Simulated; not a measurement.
Data:

Sn4Au:
```yaml
crystal:
  lattice:
    - [3.27552, -5.81658, 0.00000]
    - [3.27552, 5.81658, 0.00000]
    - [0.00000, 0.00000, 6.52989]
  atoms:
    - { symbol: Sn, position: [0.46881, 0.20838, 0.83380] }
    - { symbol: Sn, position: [0.53119, 0.79162, 0.83380] }
    - { symbol: Sn, position: [0.20838, 0.46881, 0.16620] }
    - { symbol: Sn, position: [0.79162, 0.53119, 0.16620] }
    - { symbol: Sn, position: [0.03119, 0.29162, 0.66620] }
    - { symbol: Sn, position: [0.96881, 0.70838, 0.66620] }
    - { symbol: Sn, position: [0.29162, 0.03119, 0.33380] }
    - { symbol: Sn, position: [0.70838, 0.96881, 0.33380] }
    - { symbol: Au, position: [0.00000, 0.00000, 0.00000] }
    - { symbol: Au, position: [0.50000, 0.50000, 0.50000] }
```

This is the PBEsol-relaxed structure.

Q: All from the unnamed program at the PBEsol level (PAW), unless another level is named. Predict the density of states at the Fermi level.

A: 0.48 states/eV per atom (mean over ±0.08 eV).

Q: Next, the formation energy from the elements (no fitted shifts)?

A: -0.11 eV/atom.

Space group Ccce. The workflow started from a Materials Project entry (that database holds measured and hypothetical structures alike); the Crystallography Open Database copy checked does not list it. COD files the formula under space group No. 41. Its standing as an ambient phase is unchecked. Symmetry was held in the PBEsol relaxation; whether a distortion lowers the energy is not shown. The references are the lowest solids computed at this level, not always the standard phases. Scalar-relativistic: spin–orbit coupling is off unless named, which matters more the heavier the elements.

Potentials: the earlier of the program's two PAW sets. The files were generated under PBE; for other functionals the program regenerates the frozen cores, and for LDA and PBEsol the local potential too.
